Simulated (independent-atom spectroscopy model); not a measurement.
X-ray reflectivity of NiO / Pt / VO₂ / MgO

Model calculation of the specular X-ray reflectivity by Parratt recursion with Névot-Croce roughness and Henke factors; no beam divergence or background; θ is the grazing angle of incidence, not 2θ. Photon energy 10000 eV; layers from the top.

```csv
layer,density (g/cm³),thickness (nm),roughness of its top (nm)
NiO,6.45,20.9,1
Pt,19.56,30.3,0.37
VO₂,3.95,10.4,0.92
MgO,3.58,substrate,0.17
```

(θ (°), log₁₀ R): (0.060, -0.02), (0.070, -0.02), (0.080, -0.02), (0.090, -0.03), (0.100, -0.03), (0.110, -0.03), (0.120, -0.03), (0.130, -0.04), (0.140, -0.04), (0.150, -0.05), (0.160, -0.05), (0.170, -0.06), (0.180, -0.06), (0.190, -0.07), (0.200, -0.07), (0.210, -0.08), (0.220, -0.09), (0.230, -0.10), (0.240, -0.11), (0.250, -0.13), (0.260, -0.15), (0.270, -0.18), (0.280, -0.23), (0.290, -0.31), (0.300, -0.46), (0.310, -0.86), (0.320, -2.79), (0.330, -0.97), (0.340, -0.54), (0.350, -0.42), (0.360, -0.41), (0.370, -0.46), (0.380, -0.56), (0.390, -0.71), (0.400, -0.82), (0.410, -0.78), (0.420, -0.66), (0.430, -0.58), (0.440, -0.58), (0.450, -0.68), (0.460, -0.81), (0.470, -0.91), (0.480, -1.10), (0.490, -1.47), (0.500, -1.89), (0.510, -1.95), (0.520, -1.81), (0.530, -1.64), (0.540, -1.55), (0.550, -1.61), (0.560, -1.77), (0.570, -1.85), (0.580, -1.70), (0.590, -1.56), (0.600, -1.55), (0.610, -1.67), (0.620, -1.95), (0.630, -2.39), (0.640, -2.94), (0.650, -3.03)

The reflectivity stays below one half from 0.29° on. Away from its ends the grid shows 4 minima deeper than 0.02 in log₁₀ R, and log₁₀ R is -3.0 at 0.65°.
